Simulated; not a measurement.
**AlCr3: reading a single point**

```xyz
4
Lattice="3.6578 0.0000 0.0000 0.0000 3.6578 0.0000 0.0000 0.0000 3.6578" Properties=species:S:1:pos:R:3 pbc="T T T"
Al    0.0000    0.0000    0.0000
Cr    0.0000    1.8289    1.8289
Cr    1.8289    0.0000    1.8289
Cr    1.8289    1.8289    0.0000
```

Single point with r2SCAN, no spin polarisation. Cutoff 500 eV, PAW datasets, 9×9×9 Γ-centred k mesh, fermi-dirac filling (width 0.1 eV).

- Contacts: Cr–Cr at 2.59 Å: least valence density 0.34 e/Å³ and ELF 0.34 there. These are pseudo-fields; inside the PAW spheres they differ from the all-electron ones.
- Charges: Bader charges in e: Al +0.88, Cr -0.29. In the mean Al gives up most and Cr takes most.
- Formation energy: 0.36 eV an atom against the elements' usual phases (free molecules for gases, crystals otherwise, with no correction for O₂ or N₂), so at this geometry it isn't bound against them. Relaxing would lower it.
- At the Fermi level: It is a metal, with about 3.7 states/eV a cell as the mean within 0.25 eV of the Fermi level, mostly Cr d (92 %).
- Stress: The pressure is -0.8 GPa (compression positive), so with the atoms held at these fractions the cell would first shrink.

Origin: a known structure type with other elements, at an estimated volume, so it need not be a known compound. Caveats: no spin polarisation, so a magnetic state may lie lower.

Timing: the run behind this (4 atoms in its input) took 33 s (wall time) on one thread (processor not recorded). The program was a development build.
